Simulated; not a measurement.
Input for the program (plane-wave DFT, PAW):

```yaml
crystal:
  lattice:
    - [3.9216016659, -0.0766485179, 0.0567343724]
    - [-0.0766485179, 3.8472758304, -0.11423028]
    - [0.0802469896, -0.16157112, 5.505482057]
  atoms:
    - { symbol: Mg, position: [0.4988102979, 0.505475781, 0.4923482612] }
    - { symbol: Cd, position: [0.0070042724, -0.008275389, 0.0110923289] }
    - { symbol: S, position: [0.0101978215, -0.0058329543, 0.4984755939] }
    - { symbol: S, position: [0.4839876082, 0.5086325622, -0.001916184] }
basis:
  ecutwfc: 420
kpoints:
  mp_grid: { grid: [8, 8, 6] }
hamiltonian:
  xc: pbesol
scf:
  occupations: { method: gaussian, width: 0.02 }
output:
  forces: true
  stress: true
  eigenvalues: true
```

Command:
```bash
dft run input.yaml --threads 1 --pin off --max-ram 1331MiB --backend cpu --events-out ev --progress --plain --runs-dir out
```

These are results of an electronic-structure code, DFT PBEsol, scalar-relativistic, plane waves, PAW, not measurements.

Part of what the program printed, abridged:

```
Pseudopotentials: kind: paw
Pseudopotential: Mg, paw, valence charge 10, recommended cutoff 420 eV (normal)
Pseudopotential: Cd, paw, valence charge 20, recommended cutoff 420 eV (normal)
Pseudopotential: S, paw, valence charge 6, recommended cutoff 420 eV (normal)
Functional definition: PBEsol
Crystal: 4 atoms, lattice volume = 82.943 Å³
Basis set: ecut = 420 eV, 1623 PW (Γ), exchange–correlation on 54×54×80 points (8 copies of the dense FFT grid, shifted against one another)
Bands: 26, of which v1, the nominal top of the filled ones, is band 21 counted from 1 (20 counted from 0)
Symmetry: 1 space group operations
Space group: P1 (ITA 1), of the structure as read, at distance tolerance 4.4e-5 Å
k-points: 196 of 384 (time reversal used)
Initial density: superposition of atomic densities (neutral atoms: chi_scale 0, normalization atom), corrected by the library's trained network
Initial wavefunctions: pseudopotential atomic-orbital guess
Functional: x = pbesol(κ = 0.804, μ = 0.12345679), c = pbesol(β = 0.046)
SCF iter   1: F=—  HF=-11869.640472 eV  |F-HF|=—  |Δ(HF+E_count)|=         —  Δρ=4.89e-3  dr2=2.72e-2  ethr=1.77e-3  ⟨swp⟩=6.1  Hψ=22242  notcnv=0
SCF iter   2: F=—  HF=-11869.633798 eV  |F-HF|=—  |Δ(HF+E_count)|=   6.67e-3  Δρ=1.90e-3  dr2=4.65e-3  ethr=6.46e-5  ⟨swp⟩=2.8  Hψ=9741  notcnv=0  defer=195
SCF iter   3: F=—  HF=-11869.632710 eV  |F-HF|=—  |Δ(HF+E_count)|=   1.09e-3  Δρ=5.03e-4  dr2=2.45e-4  ethr=1.11e-5  ⟨swp⟩=2.0  Hψ=7756  notcnv=0  defer=195
SCF iter   4: F=—  HF=-11869.632724 eV  |F-HF|=—  |Δ(HF+E_count)|=   1.42e-5  Δρ=1.88e-4  dr2=2.91e-5  ethr=5.84e-7  ⟨swp⟩=2.2  Hψ=6418  notcnv=0  defer=195
SCF iter   5: F=—  HF=-11869.632782 eV  |F-HF|=—  |Δ(HF+E_count)|=   5.80e-5  Δρ=3.54e-5  dr2=8.71e-7  ethr=6.94e-8  ⟨swp⟩=2.2  Hψ=7413  notcnv=0  defer=195
SCF iter   6: F=-11869.632783 eV  HF=-11869.632783 eV  |F-HF|=8.79e-10  |Δ(HF+E_count)|=   6.97e-7  Δρ=6.58e-6  dr2=4.42e-8  ethr=2.38e-10  ⟨swp⟩=9.0  Hψ=22722  notcnv=0
SCF 1 converged in 6 iterations: F = -11869.632783 eV  dr2 = 4.42e-8
SCF converged after 6 iterations
Free energy (F): -11869.632783 eV
Harris-Foulkes:  -11869.632783 eV  (|F-HF|=8.79e-10)
Internal energy: -11869.632782 eV  (E = F + TS)
E sigma→0 (E₀):  -11869.632782 eV
Entropy (-TS):   -0.000001 eV ( 0.000 meV/atom)
Fermi energy:    7.352539 eV
--- Per-component energies (eV) ---
  E_band       = -826.535163
  E_kinetic    = 791.492011
  E_local      = -5599.255409  (includes V_loc(G=0)·N_el)
  E_nonlocal   = 190.520231
  E_hartree    = 2400.932706
  E_xc         = -395.269706
  E_vxc        = -431.537928  (∫ρ·V_xc dr)
  E_paw        = -5465.196984  (= ΣΔE_a)
  E_vpaw       = -579.628447  (= ΣTr[D̂ρ^β])
  E_aug_tail   = 0.000013  (compensation charges beyond the density's cutoff)
  E_ewald      = -3793.380365
  E_core_change = 0.524721  (= ΣΔE_core)
  E_smearing   = -0.000001  (= −TS)
--- Forces (eV/Å), atoms counted from 1 ---
  atom   1  Mg    -0.01387748     0.00544992     0.08581538
  atom   2  Cd    -0.07401272     0.01861968    -0.15183045
  atom   3  S     -0.10696836     0.06050121     0.10924308
  atom   4  S      0.19485831    -0.08456964    -0.04322503
--- Stress (GPa, compression-positive) ---
       -6.950746       0.490969      -1.043230
        0.490969      -5.553156       2.114817
       -1.043230       2.114817      -6.276925
  P = ⅓ Tr σ = -6.2603 GPa (-62.603 kbar)
--- Band table (eV; the first three rows and the last of 196) ---
  k-point 0: bands = ["-94.2151", "-67.9843", "-55.3297", "-55.3146", "-55.3121", "-34.9334", "-34.9190", "-34.9149", "-5.3129", "-4.2696", "-0.4313", "-0.3072", "-0.2209", "-0.2077", "0.1497", "3.1468", "5.0710", "5.4557", "6.4568", "6.4926", "6.9341", "7.7151", "9.1396", "12.0784", "14.9569", "15.4373"]
  k-point 1: bands = ["-94.2151", "-67.9843", "-55.3297", "-55.3146", "-55.3121", "-34.9334", "-34.9190", "-34.9149", "-5.2418", "-4.3218", "-0.4311", "-0.3076", "-0.2259", "-0.2120", "-0.0287", "3.3803", "5.1551", "5.5325", "6.0023", "6.3960", "6.7143", "8.2819", "9.6473", "12.1560", "14.8758", "15.3799"]
  k-point 2: bands = ["-94.2151", "-67.9843", "-55.3297", "-55.3146", "-55.3121", "-34.9334", "-34.9191", "-34.9149", "-5.0539", "-4.4730", "-0.4312", "-0.3424", "-0.2971", "-0.2352", "-0.2199", "3.8863", "5.2096", "5.3875", "5.7515", "6.1398", "6.4507", "9.3103", "10.6466", "12.3545", "14.0771", "14.3791"]
  k-point 195: bands = ["-94.2150", "-67.9842", "-55.3302", "-55.3151", "-55.3124", "-34.9343", "-34.9195", "-34.9161", "-4.3900", "-3.9467", "-0.4734", "-0.3465", "-0.3348", "-0.0769", "0.4215", "3.7537", "3.8716", "4.1956", "4.2885", "4.5762", "4.8297", "10.4940", "11.2012", "13.4584", "13.9349", "14.2343"]
```

The run converged.

Run time: the PBEsol single point behind this (4 atoms in its input) took 24 s of wall time on one thread (processor not recorded). The program was a development build.
